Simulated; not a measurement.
CrSBr:
```
CELL_PARAMETERS angstrom
      3.48737     0.00000     0.00000
      0.00000     4.66091     0.00000
      0.00000     0.00000     8.37269
ATOMIC_POSITIONS crystal
  Cr 0.50000 0.00000 0.87847
  Cr 0.00000 0.50000 0.12153
  S  0.50000 0.50000 0.93252
  S  0.00000 0.00000 0.06748
  Br 0.00000 0.00000 0.66661
  Br 0.50000 0.50000 0.33339
```
The run started spin-polarised and ended ferromagnetic.

Relaxed with PBEsol. Independent-particle spectrum: no excitons, no local fields, no scissors shift; 0.1 eV broadening; ε₁ of the summed bands alone. The k-mesh is a coarse 7×5×3, with no convergence shown: single peaks and dips, above all in yy at low energy, can reflect the sampling, and the values are rough.

Tabulate the dielectric function from plane-wave PAW PBEsol.



```csv
E (eV),ε₁ xx,ε₂ xx,ε₁ yy,ε₂ yy,ε₁ zz,ε₂ zz
0.0,9.58,0.00,21.09,0.00,7.39,0.00
0.4,9.79,0.02,24.44,7.10,7.50,0.01
0.8,10.49,0.13,23.95,22.78,7.83,0.05
1.2,11.37,1.38,0.68,9.26,8.46,0.38
1.6,12.44,1.38,4.47,6.14,9.32,1.61
2.0,13.67,7.30,5.25,5.75,9.10,3.25
2.4,9.28,9.35,8.29,4.84,8.96,3.90
2.8,8.26,7.52,10.61,14.68,7.25,3.63
3.2,4.51,13.07,-1.50,10.22,8.33,5.03
3.6,2.37,7.78,-1.38,6.16,6.96,6.71
4.0,3.79,7.20,0.29,3.93,4.66,7.72
4.4,0.86,8.51,1.01,3.62,2.67,6.09
4.8,0.16,5.07,1.17,3.37,3.40,4.59
5.2,1.65,4.38,1.20,3.40,3.57,6.67
5.6,1.41,5.14,1.35,2.22,0.67,5.21
6.0,0.57,4.33,2.62,2.70,1.52,4.64
6.4,0.20,4.15,1.82,3.06,1.70,3.73
6.8,0.22,2.50,2.01,2.94,1.12,2.93
7.2,1.90,2.37,2.84,2.64,1.85,3.17
7.6,1.57,3.51,1.82,3.56,1.53,4.20
8.0,1.96,2.66,2.14,3.39,2.02,2.49
8.4,2.23,3.22,1.75,3.32,3.12,3.22
8.8,2.52,3.40,2.29,3.32,2.74,4.10
9.2,2.14,4.27,1.68,3.79,2.03,4.45
9.6,1.75,4.44,1.85,3.50,1.52,4.17
10.0,1.07,5.09,1.42,4.43,1.62,4.80
10.4,0.33,4.57,0.88,3.92,0.93,4.93
10.8,-0.12,4.50,0.80,3.92,0.12,4.51
11.2,-0.59,3.88,0.47,3.98,-0.06,4.30
11.6,-0.51,3.83,-0.16,4.33,-0.70,4.46
12.0,-1.16,3.82,-0.98,3.53,-1.07,3.57
```

From ε at 2.3 eV (xx: 10.44 + 9.29i), find n, k, the normal reflectivity and the absorption coefficient.

n = 3.49, k = 1.329, R = 36 %, α = 2kE/ħc = 310000 cm⁻¹.

With all bands, ε∞ without local fields is 9.64 (xx), 21.2 (yy), 7.45 (zz).

Space group Pmmn. The workflow started from a Materials Project entry (that database holds measured and hypothetical structures alike); the Crystallography Open Database copy checked does not list it. Whether it is the stable phase at ambient conditions was not checked. The PBEsol relaxation kept the symmetry of its start; whether a distortion lowers the energy is not shown. The final state is ferromagnetic, chosen from 5 collinear starts compared on coarse meshes (ties went to the first, and starts can fall back to one state), not a proven ground state; measured bulk CrSBr orders at low temperature as ferromagnetic layers stacked antiferromagnetically. No Hubbard U is applied. A crystal of weakly bound layers computed without a dispersion correction: the cell and the soft elastic constants depend strongly on that. Spin–orbit coupling is left out wherever it is not named.

Potentials: the later of the program's two PAW sets.
